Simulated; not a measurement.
Here is the system:

MnCl$_{2}$:
```cif
data_Cl2Mn
_chemical_formula_sum 'Mn1 Cl2'
_space_group_name_H-M_alt 'P 1'
_space_group_IT_number 1
_cell_length_a 6.23830
_cell_length_b 6.23830
_cell_length_c 6.23830
_cell_angle_alpha 34.288
_cell_angle_beta 34.288
_cell_angle_gamma 34.288
loop_
_space_group_symop_operation_xyz
  'x, y, z'
loop_
_atom_site_label
_atom_site_type_symbol
_atom_site_fract_x
_atom_site_fract_y
_atom_site_fract_z
_atom_site_occupancy
Mn1 Mn 0.00000 0.00000 0.00000 1
Cl1 Cl 0.74535 0.74535 0.74535 1
Cl2 Cl 0.25465 0.25465 0.25465 1
```
The run started spin-polarised and ended ferromagnetic.

This is the r²SCAN+D4-relaxed structure.

### Question
All from the unnamed program at the r²SCAN+D4 level (PAW), unless another level is named. Estimate the electron effective mass.

### Answer
0.73, 1.7, 4.0 mₑ (principal values).

### Question
Predict the smallest direct gap on the standard path.

### Answer
2.82 eV.

### Question
Give the band gap.

### Answer
2.77 eV (indirect).

### Question
Next, the valence-band maximum?

### Answer
at T.

### Question
Give the weight of the valence-edge state by species (Voronoi cells).

### Answer
Cl 51 %, Mn 49 %.

### Question
What about the weight of the conduction-edge state by species (Voronoi cells)?

### Answer
Mn 79 %, Cl 21 %.

Space group R-3m. The workflow started from a Materials Project entry (that database holds measured and hypothetical structures alike); the Crystallography Open Database files this formula in space group No. 166, but the cells were not matched. Whether it is the stable phase at ambient conditions was not checked. Symmetry was held in the r²SCAN+D4 relaxation; its stability against distortions is not shown here. Magnetic state: ferromagnetic, the only order run, not a proven ground state. The cell computed holds one magnetic atom, so no antiferromagnetic order was within reach. Other orbital occupations within this spin state were not tried. No Hubbard U is applied.

Potentials: the later of the program's two PAW sets.
